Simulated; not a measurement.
Formation energies at 0 K from plane-wave PAW r²SCAN, against the elements in the same set-up, with no fitted corrections:

```
phase                           ΔH_f (eV/atom)
------------------------------  --------------
YCu, CsCl type                          -0.245
YCu2, Imma (Y on 4e, Cu on 8h)          -0.259
```

Problem. Is YCu5, P6/mmm (Y on 1a, Cu on 2c, Cu on 3g) stable against these phases and the elements? Estimate its formation energy too.

Solution. Its ΔH_f is -0.199 eV/atom. The lowest competing mixture is 0.50 YCu2 + 0.50 Cu (fractions of atoms) at -0.129 eV/atom, so it lies 69 meV/atom below it and is stable within this set. The full set behind this holds at least three quarters of the ordered compounds of these elements in the selection from the Crystallography Open Database that was checked; others could change the result.

Standing as an ambient phase not checked: YCu5, P6/mmm (Y on 1a, Cu on 2c, Cu on 3g); YCu, CsCl type; YCu2, Imma (Y on 4e, Cu on 8h). All cells were relaxed under the symmetry of their starts (and spin orders); stability against distortions was not tested throughout. Rows with no word on spin ran without spin polarisation. Spin–orbit coupling is left out wherever it is not named.

Potentials: the later of the program's two PAW sets.

Formation energies count from the lowest solids of the elements computed at the same level, not from gases.
